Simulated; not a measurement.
Input:

GaAs:
```yaml
crystal:
  lattice:
    - [3.99431, 0.00000, 0.00000]
    - [-1.99715, 3.45917, 0.00000]
    - [0.00000, 0.00000, 13.10420]
  atoms:
    - { symbol: Ga, position: [0.66667, 0.33333, 0.99987] }
    - { symbol: As, position: [0.66667, 0.33333, 0.18776] }
    - { symbol: Ga, position: [0.00000, 0.00000, 0.25038] }
    - { symbol: As, position: [0.00000, 0.00000, 0.43699] }
    - { symbol: Ga, position: [0.33333, 0.66667, 0.49987] }
    - { symbol: As, position: [0.33333, 0.66667, 0.68776] }
    - { symbol: Ga, position: [0.00000, 0.00000, 0.75038] }
    - { symbol: As, position: [0.00000, 0.00000, 0.93699] }
```

This is the PBEsol-relaxed structure. Cartesian axes are those of the cell as given.

All from DFT-PBEsol with PAW potentials, unless another level is named. Estimate the highest zone-centre frequency (without LO–TO term).

268 cm⁻¹.

What about the bulk modulus (Birch–Murnaghan fit)?

68.8 GPa.

And the elastic constants (relaxed ions, GPa)?

C11 = 132, C12 = 44.7, C13 = 30.6, C33 = 149, C44 = 36.3.

Space group P6_3mc. The start of the workflow was typed in or built on a structure type; the Crystallography Open Database copy checked does not list it. It is not the phase usual at ambient conditions (space group No. 216). The PBEsol relaxation kept the symmetry of its start; of distortions, only those at the zone centre were tested.

Potentials: the later of the program's two PAW sets.
